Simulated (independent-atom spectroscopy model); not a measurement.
**X-ray reflectivity of WO₃ / Al₂O₃ / Si**

Calculated: specular X-ray reflectivity by Parratt recursion with Névot-Croce roughness and Henke factors; no beam divergence or background; θ is the grazing angle of incidence, not 2θ. Photon energy 6930.3 eV; layers from the top.

```tsv
layer	density (g/cm³)	thickness (nm)	roughness of its top (nm)
WO₃	6.58	15.8	0.7
Al₂O₃	3.36	14.9	0.14
Si	2.33	substrate	0.76
```

(θ (°), log₁₀ R): (0.090, -0.02), (0.130, -0.02), (0.170, -0.03), (0.210, -0.05), (0.250, -0.06), (0.290, -0.08), (0.330, -0.13), (0.370, -0.25), (0.410, -0.43), (0.450, -0.83), (0.490, -1.67), (0.530, -1.65), (0.570, -1.60), (0.610, -1.69), (0.650, -1.75), (0.690, -1.98), (0.730, -2.58), (0.770, -3.00), (0.810, -2.52), (0.850, -2.44), (0.890, -2.55), (0.930, -2.64), (0.970, -2.77), (1.010, -3.17), (1.050, -4.06), (1.090, -3.52), (1.130, -3.16), (1.170, -3.13), (1.210, -3.25), (1.250, -3.39), (1.290, -3.60), (1.330, -4.12), (1.370, -5.24), (1.410, -4.08), (1.450, -3.74), (1.490, -3.71), (1.530, -3.84), (1.570, -4.03), (1.610, -4.32), (1.650, -4.99), (1.690, -5.84), (1.730, -4.59), (1.770, -4.26), (1.810, -4.22), (1.850, -4.33), (1.890, -4.56), (1.930, -4.91), (1.970, -5.58), (2.010, -5.69), (2.050, -5.01), (2.090, -4.73), (2.130, -4.67), (2.170, -4.77), (2.210, -4.97), (2.250, -5.29), (2.290, -5.67), (2.330, -5.65), (2.370, -5.33), (2.410, -5.13), (2.450, -5.07)

The reflectivity stays below one half from 0.41° on. Away from its ends the grid shows 7 minima deeper than 0.02 in log₁₀ R, and log₁₀ R is -5.1 at 2.45°.
